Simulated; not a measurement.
SrTe:
```yaml
crystal:
  lattice:
    - [0.00000, 3.35291, 3.35291]
    - [3.35291, 0.00000, 3.35291]
    - [3.35291, 3.35291, 0.00000]
  atoms:
    - { symbol: Sr, position: [0.00000, 0.00000, 0.00000] }
    - { symbol: Te, position: [0.50000, 0.50000, 0.50000] }
```

x, y and z are the axes in which the lattice vectors are written.

**Question.** Give the high-frequency dielectric tensor and the Born effective charge tensors of the independent atoms from DFPT, DFT-r²SCAN with PAW potentials.

**Answer.** 
ε∞:
```
5.31  0.00  0.00
0.00  5.31  0.00
0.00  0.00  5.31
```
Z* of atom 1 (Sr), rows: field, columns: displacement, in e:
```
2.37  0.00  0.00
0.00  2.37  0.00
0.00  0.00  2.37
```
Z* of atom 2 (Te), rows: field, columns: displacement, in e:
```
-2.37   0.00   0.00
 0.00  -2.37   0.00
 0.00   0.00  -2.37
```

Static charges for comparison (Bader): Sr1 +1.50, Te2 -1.50 e. Born charges measure polarisation by displacement and can exceed these by far.

Space group Fm-3m (rock salt). The r²SCAN relaxation kept the symmetry of its start; of distortions, only those at the zone centre were tested. Spin–orbit coupling is left out wherever it is not named.

Potentials: the later of the program's two PAW sets.
